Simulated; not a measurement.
Relaxed CaTiO₃ (cubic perovskite):

```xyz
5
Lattice="3.8824 0.0000 0.0000 0.0000 3.8824 0.0000 0.0000 0.0000 3.8824" Properties=species:S:1:pos:R:3 pbc="T T T"
Ca     0.0000     0.0000     0.0000
Ti     1.9412     1.9412     1.9412
O      0.0000     1.9412     1.9412
O      1.9412     1.9412     0.0000
O      1.9412     0.0000     1.9412
```

In each cell atom 5 (O, nearest neighbour Ti at 1.941 Å; its periodic images, 3.9 Å or more away, move with it) moves by s·(0.577, 0.577, 0.577) (along Cartesian [111]), the rest being held.

All values below come from PBE (plane waves to 420 eV, PAW, scalar-relativistic). k mesh 7×7×7 (Γ-centred), Fermi-Dirac smearing 0.05 eV. Energies are smeared free energies. CaTiO3 is run without spin polarisation. CaTiO3 was relaxed with its symmetry unable to fall. The PAW data are the program's earlier set. This is a high-temperature form of CaTiO3. The zero of ΔE is the undisplaced structure.

```csv
s (Å),ΔE (meV/cell)
-0.390,520
-0.312,324
-0.234,178
-0.156,78
-0.078,19
0.000,0
0.078,19
0.156,78
0.234,178
0.312,324
0.390,520
```

### Question
What force constant k = d²E/ds² at s = 0 does the table give?

### Answer
6.3 eV/Å². It is the second difference of the nearest points, corrected with the next pair.

### Question
With k = 6.29 eV/Å² from the forces, is the well harmonic out to s = 0.390 Å?

### Answer
½ks² = 478 meV/cell against the computed 520 meV/cell, so the well is stiffer than harmonic there.

(For displaced atoms, the force is minus the slope of the energy, and its curvature is a force constant, which sets phonon frequencies.)
